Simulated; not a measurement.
**How the vibrations of MnSe change with volume**

Theory: DFT LDA, scalar-relativistic, plane waves, PAW. Plane waves to 420 eV; Γ-centred k mesh 14×14×14; Gaussian smearing of 0.20 eV. Collinear spin, site moments 3.6, 0.1 μB. Phonons by linear response, acoustic sum rule imposed.

The cell, relaxed at this level:
```xyz
2
Lattice="0.0000 2.5540 2.5540 2.5540 0.0000 2.5540 2.5540 2.5540 0.0000" Properties=species:S:1:pos:R:3 pbc="T T T"
Mn    0.0000    0.0000    0.0000
Se    2.5540    2.5540    2.5540
```

In a metal, frequencies depend on the k mesh and the smearing, soft modes most. A semilocal functional can close a gap that the real compound has.

Cells at 0.98 and 1.02 times the equilibrium volume were relaxed in shape and atoms as far as symmetry leaves them free; γ = −d ln ν / d ln V, modes matched by rank.

Question: Give the optical frequencies at Γ (cm⁻¹) at the three volumes and the mode Grüneisen parameters.

Answer:
| 0.98 V | V | 1.02 V | γ | degeneracy |
| --- | --- | --- | --- | --- |
| 212 | 204 | 197 | 1.79 | 3 |

Question: What pressures hold the two strained cells, and what bulk modulus follows?

Answer: 1.60 GPa at 0.98 V and -1.34 GPa at 1.02 V, so B = −dP/d ln V ≈ 73 GPa.

Wall-clock times, where recorded: LDA single point (2 runs, 2 atoms), 8.4 to 9.4 s each; LDA cell relaxation (2 atoms), 36 s; LDA phonon run (3 runs), 75 s to 1.9 min each. They ran on one thread of Arm Neoverse V2. The times give a sense of scale, and aren't a controlled comparison. The hosts were shared, so the times are rough. The program was a development build.
